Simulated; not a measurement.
**Is this BC stable against decomposition?**

Theory: DFT PBE+D3(BJ), scalar-relativistic, plane waves, PAW. All cells share a 420 eV cutoff and Γ-centred k meshes spaced at most about 0.3 Å⁻¹ (about 0.25 or finer for metals, 2π included). No spin polarisation.

Energies over the elements count from the elements' standard structures at the same level, with no fitted energy shifts.

All energies are static (0 K, no zero-point motion).

The competitors are the elements and 3 reference phases of this chemical system (from databases or known types: B13C2, B4C, B6C), relaxed at the same level; other known phases may be missing.

The candidate was reached from: sheets of the BC type stacked in turn.

Space group P6_3/mmc (No. 194). a = 2.707 Å, b = 2.707 Å, c = 4.915 Å, α = 90.00°, β = 90.00°, γ = 120.00°
| atom | site | symmetry | x | y | z |
| --- | --- | --- | --- | --- | --- |
| B | 2b | -6m2 | 0.0000 | 0.0000 | 0.7500 |
| C | 2d | -6m2 | 0.3333 | 0.6667 | 0.7500 |

The lowest competing mixture at this composition:

```tsv
phase	space group	source	share of atoms	ΔE_f (eV/atom)
C	-	element	0.3750	-0.0004
B4C	Cm (No. 8)	Materials Project	0.6250	-0.102
```

The lowest database cell of C (-0.0004) lies slightly below the reference, hence the non-zero entry.

Question: What are the hull's energy here, the candidate's formation energy and its margin?

Answer: The hull lies at -0.064 eV/atom, the weighted sum of the last column. The candidate has 0.598 eV/atom, which is 0.66 eV/atom above it. The candidate matches no cell in the subsets of the Crystallography Open Database and the Materials Project at hand. The margin is far too high for a likely synthesis. Shaken at random and relaxed again it fell by 291 meV/atom, so it probably isn't a firm minimum.
